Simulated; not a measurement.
CaF$_{2}$ in space group Pnma (No. 62; Ca on 4c, F on 4c, F on 4c) at seven volumes, plane-wave PAW r²SCAN, shape and atoms relaxed at each. One row is withheld.

```csv
V (Å³/atom),P (GPa),gap on the k-mesh (eV)
11.173,10.38,8.99
11.541,6.26,8.92
11.910,2.82,8.86
12.278,0.00,8.72
12.646,-2.28,8.49
13.015,?,?
13.383,-5.34,8.07
```

**Question.** Fit the shown pressures and predict the withheld one.

**Answer.** Third-order Birch–Murnaghan: P = (3/2)B₀(x^(7/2) − x^(5/2))[1 + (3/4)(B′ − 4)(x − 1)] with x = (V₀/V)^(2/3). Least squares on the six rows gives V₀ = 12.281 Å³/atom, B₀ = 82.15 GPa, B′ = 6.27. At V = 13.015, x = 0.9620 and P = -3.97 GPa. The run itself gave -4.04 GPa.

**Question.** Do the same for the gap.

**Answer.** A parabola in y = ln(V/V₀) gives E_g = 8.70 + (-5.3)y + (-24)y² eV; at y = 0.0580 that is 8.31 eV. The run gave 8.28 eV.

The first step of the workflow began from a Materials Project structure, measured or hypothetical; the Crystallography Open Database copy checked does not list it. It is not the phase usual at ambient conditions (space group No. 225). The r²SCAN relaxation kept the symmetry of its start; its stability against distortions is not shown here.

Potentials: the earlier of the program's two PAW sets. The files were generated under PBE; for other functionals the program regenerates the frozen cores, and for LDA and PBEsol the local potential too.
